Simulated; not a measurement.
Phonons of a relaxed structure of VPt$_{2}$ by density-functional perturbation theory (low response-accuracy setting, no LO–TO term) at Γ and zone-boundary points with q components 0 or ½ of the primitive reciprocal vectors. The numbers are results of PBEsol (plane waves to 420 eV, PAW, scalar-relativistic), not measurements. Γ-centred k-mesh 16×16×16, Fermi–Dirac smearing 0.05 eV. The values are rounded to 5 cm⁻¹; in metals and narrow-gap cells they move by 10 % and more with mesh and smearing.

```yaml
crystal:
  lattice:
    - [-1.35386, 1.89177, 4.15089]
    - [1.35386, -1.89177, 4.15089]
    - [1.35386, 1.89177, -4.15089]
  atoms:
    - { symbol: V, position: [0.00000, 0.00000, 0.00000] }
    - { symbol: Pt, position: [0.33924, 0.33924, 0.00000] }
    - { symbol: Pt, position: [0.66076, 0.66076, 0.00000] }
```

Space group Immm (No. 71), AFLOW prototype AB2_oI6_71_a_g (as in MoPt2).

Task: Are there soft modes? Where, and how strong?

Result: No instability shows at these points (nothing beyond 15i cm⁻¹, the threshold used here). Other wavevectors were not sampled, so this does not prove stability.

Task: Give the phonon wavenumbers.

Result: 
| q | wavenumbers (cm⁻¹; i marks imaginary) |
|---|---|
| Γ | 0 (×3), 110, 150, 180, 185, 190, 235 |
| S (½, 0, 0) | 85 (×2), 95 (×2), 165, 175 (×2), 225, 290 |
| R (0, ½, 0) | 110, 115, 130, 155, 185, 190, 200, 235, 270 |
| T (½, ½, 0) | 100, 110, 115, 170, 180, 185 (×2), 225, 245 |

No spin polarisation in the result.

The first start was generated by placing the elements on the sites of a structure type. A measured structure of VPt2 has the same space group, Immm (No. 71); the sites were not compared with it.
